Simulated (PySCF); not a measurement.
## BiF2+ (SMILES [F][Bi+][F]): properties at several levels of theory

**Molecular properties.** Highest occupied level: -18.75 eV (M06-2X/def2-TZVPD, PySCF) [1]. Highest occupied level: -15.54 eV (PBE/def2-TZVPD, PySCF) [2]. Highest occupied level: -19.44 eV (ωB97X/def2-TZVPD, PySCF) [2]. Mean static polarisability: 28.4 bohr³ (M06-2X/def2-TZVPD, PySCF) [1]. Mean static polarisability: 30.4 bohr³ (PBE/def2-TZVPD, PySCF) [2]. Mean static polarisability: 29.0 bohr³ (ωB97X/def2-TZVPD, PySCF) [2]. Orbital gap: 8.97 eV (M06-2X/def2-TZVPD, PySCF) [1]. Orbital gap: 4.16 eV (PBE/def2-TZVPD, PySCF) [2]. Orbital gap: 10.83 eV (ωB97X/def2-TZVPD, PySCF) [2].

[1] gas phase, geometry r2SCAN-D4/def2-TZVP. [2] gas phase, geometry PBE0-D3(BJ)/def2-TZVP.

Read each number with its level of theory.
